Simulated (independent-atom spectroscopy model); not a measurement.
Calculated thin-foil intensities (RBEB ionisation, xraylib yields and rates) for an ideal detector. Only a fixed set of main lines is modelled (Kα, Kβ; from Sc Lℓ, Lη, Lα, Lβ1-4,6,15, Lγ1-3; from Gd Mα and Mβ, which are rough), and Siegbahn partners within 80 eV are merged at their weighted mean. Lines under 0.5 % are left out. Conditions: 300 keV beam, spectrum up to 10 keV.

Task: Every element of the compound shows at least one peak. Which elements are present, and in what ratio?

```tsv
energy (keV)	relative intensity
1.348	58.5
1.388	20.8
1.582	1.1
1.806	28.0
1.872	12.0
1.943	1.7
2.307	100.0
2.464	6.2
5.943	2.3
6.716	53.9
6.790	0.62
7.471	4.6
7.526	24.0
7.635	0.54
7.653	6.3
7.910	9.1
8.757	4.2
9.072	2.7
```

In this model the signal per atom, relative to the largest, is 1.00 for the peak at 1.348, 0.958 for the peak at 1.806, 0.855 for the peak at 2.307.

Result: SrHo₂S₄. Assignments: 1.348 Ho Mα1,2, 1.388 Ho Mβ, 1.582 Sr Lℓ, 1.806 Sr Lα1,2, 1.872 Sr Lβ1, 1.943 Sr Lβ3,4, 2.307 S Kα1,2, 2.464 S Kβ1,3, 5.943 Ho Lℓ, 6.716 Ho Lα1,2, 6.790 Ho Lη, 7.471 Ho Lβ4, 7.526 Ho Lβ1, 7.635 Ho Lβ6, 7.653 Ho Lβ3, 7.910 Ho Lβ2,15, 8.757 Ho Lγ1, 9.072 Ho Lγ2,3. Intensity over signal per atom gives Ho 58.5/1.00 ≈ 59, Sr 28.0/0.958 ≈ 29, S 100.0/0.855 ≈ 120, in the ratio 2 : 1 : 4.
